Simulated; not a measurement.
The figure of merit zT = S²σT/(κ_e + κ_L) asks for a large power factor and a small lattice thermal conductivity.

The yardstick is GaAs. n-type doping of 1e20 cm⁻³, T = 300 K, cubic crystals. Assumed for all rows: τ = 20 fs, κ_L = 5 times the amorphous limit, Lorenz number 2.0×10⁻⁸ WΩ/K².

Where the numbers come from: gap, Seebeck coefficient, power factor at 10 fs: r²SCAN, rigid bands, constant relaxation time, 300 K; conductivity mass, dilute limit: r²SCAN, conductivity mass at 300 K from full bands, harmonic mean over directions; summed sound speed, volume per atom: r²SCAN, elastic tensor and relaxed cell. Band-transport values of all rows: cell and atoms relaxed with PBEsol.

Runs started from generated or typed cells of the structure named: Si (for some of its values); BP (for some of its values); MgSe (for some of its values); GaAs (for some of its values); 3C-SiC (for some of its values); YN (for some of its values); MgS (for some of its values). Spin–orbit coupling is left out unless named; in separate runs it moves the gap by MgSe −0.14 eV (r²SCAN), GaAs −0.10 eV (r²SCAN); it moves the gap of YN by under 0.05 eV.

| crystal | E_g (eV) | S (μV/K) | power factor at 10 fs (μW/(cm·K²)) | conductivity mass, dilute limit (mₑ) | v_l + 2v_t (km/s) | V (Å³/atom) |
|---|---|---|---|---|---|---|
| Na2S (anti-fluorite) | 3.10 | −45 | 1.61 | 0.32 | 12.0 | 23.00 |
| Si (diamond type) | 0.76 | −132 | 16.7 | 0.28 | 19.9 | 20.17 |
| BP (zinc blende) | 1.40 | −154 | 20.2 | 0.32 | 26.9 | 11.67 |
| MgSe (rock salt) | 2.50 | −87 | 6.72 | 0.31 | 12.2 | 20.48 |
| GaAs (zinc blende), reference | 1.00 | −76 | 11.0 | 0.060 | 11.1 | 22.74 |
| 3C-SiC | 1.71 | −89 | 7.25 | 0.30 | 28.3 | 10.33 |
| YN (rock salt) | 0.54 | −84 | 8.28 | 0.22 | 17.1 | 14.67 |
| MgS (rock salt) | 3.49 | −100 | 7.44 | 0.37 | 17.0 | 17.61 |

Definitions used: power factor = value at 10 fs × τ/10 fs; σ = power factor/S²; κ = 5 × 0.5567 (v_l + 2v_t)/V^(2/3) + LσT, with LσT = 6.0×10⁻⁴ σ; zT = 0.03 × power factor/κ in these units.

Problem. Compute power factor, σ, κ and zT for BP, showing the steps.

Solution. 
- power factor: 20.2 × 20/10 = 40.40 μW/(cm·K²)
- σ = 10⁶ × 40.40/(−154)² = 1700 S/cm
- κ = 5 × 0.5567 × 26.9/11.67^(2/3) + 6.0×10⁻⁴ × 1700 = 15.573 W/(m·K)
- zT = 0.03 × 40.40/15.573 = 0.078

Problem. Which order results for zT (highest first)?

Solution. The same steps for every row:

```
crystal                        power factor (μW/(cm·K²))  σ (S/cm)  κ total (W/(m·K))     zT
-----------------------------  -------------------------  --------  -----------------  -----
Na2S (anti-fluorite)                               3.220      1590              5.084  0.019
Si (diamond type)                                  33.40      1917              8.626   0.12
BP (zinc blende)                                   40.40      1700             15.573  0.078
MgSe (rock salt)                                   13.44      1776              5.602  0.072
GaAs (zinc blende), reference                      22.00      3809              6.135   0.11
3C-SiC                                             14.50      1831             17.706  0.025
YN (rock salt)                                     16.56      2347              9.351  0.053
MgS (rock salt)                                    14.88      1488              7.884  0.057
```

By zT (highest first): Si (0.12 ± 0.020) ≈ GaAs (0.11 ± 0.016), BP (0.078 ± 0.014) ≈ MgSe (0.072 ± 0.012) ≈ MgS (0.057 ± 0.0096) ≈ YN (0.053 ± 0.0087), 3C-SiC (0.025 ± 0.0043), Na2S (0.019 ± 0.0031). The ± follows from allowances picked for this note (Seebeck coefficient 5 %, power factor at 10 fs 15 %, summed sound speed 3 %, volume per atom 1 %, 10 % for the model), carried to first order and added in quadrature; ≈ joins neighbours closer than their two ± added in quadrature. At the edge of that rule, so that a last digit could turn the call: MgSe and MgS. 0 of the 7 others clearly beat the reference on this figure.

Problem. How does power factor go with conductivity mass, dilute limit in this set, and what is the usual reason?

Solution. The usual expectation is that power factor falls with conductivity mass, dilute limit (at equal τ and density, conductivity goes as 1/m, while S grows only with the logarithm of the density of states; many light valleys give both). These rows show that weakly (rank correlation −0.30 over 8 rows); without BP it is −0.68.

τ and κ_L are assumptions, so zT ranks band structures and softness and predicts no measured value: such a κ_L supposes heavy alloying or nanostructuring, and stiff single crystals conduct many times more. Whether the doping can be reached is untested. Where several phases of a formula are at hand, those over 0.1 eV/atom above the lowest were not drawn (by r²SCAN where it compared them, else by the largest value; a layered or molecular lowest phase counts only with a dispersion term); other phases could lie lower still. Rows were sampled with a lean to familiar crystals, related or not, whatever their agreement with measurement; tables with many equal figures were not kept. Limits of the draw: cubic crystals, gap of 0.15 to 3.5 eV, |S| over 40 μV/K, heavy elements only with spin–orbit coupling; no unfamiliar magnets, and cubic perovskites only if shown or known to be stable. As a rule kept out of such tables: 4f compounds, open-shell compounds run without a Hubbard term, cells found unstable in the tests at hand, cells close to a higher symmetry, and runs set to a pressure or over 12 % in volume from the crystal's fullest run.
